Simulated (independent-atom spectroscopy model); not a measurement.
k-ratios are calculated against notional pure-element standards by Monte Carlo with 8000 tracks; absorption is included, secondary fluorescence is not, and H to Be give no line.

Question: At 20 keV and take-off angle 52.5° a compound of density 4.523 g/cm³ gives the k-ratios Cs Lα 0.313, Hg Mα 0.207, I Lα 0.294, Cl Kα 0.0775. It holds only these elements. What is its simplest formula?

Answer: The composition follows by iterating the matrix correction: Cs₂HgI₂Cl₂, with mass fractions Cs 33.6 %, Hg 25.4 %, I 32.1 %, Cl 9.0 %. The matrix corrections, mass fraction over k-ratio, are Cs 1.07, Hg 1.22, I 1.09, Cl 1.16; the escaping fractions of the generated X-rays are Cs 0.85, Hg 0.64, I 0.82, Cl 0.66.

Run: 1.0 s of CPU time on 1 thread of Intel(R) Xeon(R) Processor @ 2.60GHz (shared host), peak memory 0.87 GiB. The time includes the standards where they had not yet been cached.
